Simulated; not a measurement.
FeBiO3 in space group R3m (No. 160; Fe on 3a, Bi on 3a, O on 9b), the unnamed program at the PBEsol level (PAW), all energies at zero smearing, with the estimated change up to a 700 eV cutoff added, with one set of potentials and settings (totals compare only within such a set). Cell of 10 atoms (2 Fe, 2 Bi, 6 O): -36748.794 eV.

```
element                             reference phase  E (eV/atom)
-------  ------------------------------------------  -----------
Fe       Im-3m, 1 atoms in the cell, spin-polarised   -4448.8575
Bi                        R-3m, 2 atoms in the cell  -12244.4675
O         C2/m, 4 atoms in the cell, spin-polarised    -558.3609
```

Formation energy per atom, worked out: (-36748.794 − 2×(-4448.8575) − 2×(-12244.4675) − 6×(-558.3609))/10 = -1.198 eV/atom (-116 kJ per mol of atoms), at 0 K, without zero-point energy or fitted corrections.

The first step of the workflow began from a Materials Project structure, measured or hypothetical; the Crystallography Open Database copy checked does not list it. It is not the phase usual at ambient conditions (space group No. 161). The PBEsol relaxation kept the symmetry of its start, as lowered by the spin order. At this level the phase is dynamically unstable (imaginary phonons). The final state is antiferromagnetic, chosen from 5 collinear starts compared on coarse meshes (ties went to the first, and starts can fall back to one state), not a proven ground state. No Hubbard U is applied. The references are the lowest solids computed at this level, not always the standard phases (solids in place of the gases). Spin–orbit coupling is left out wherever it is not named.

Potentials: the earlier of the program's two PAW sets. The files were generated under PBE; for other functionals the program regenerates the frozen cores, and for LDA and PBEsol the local potential too.
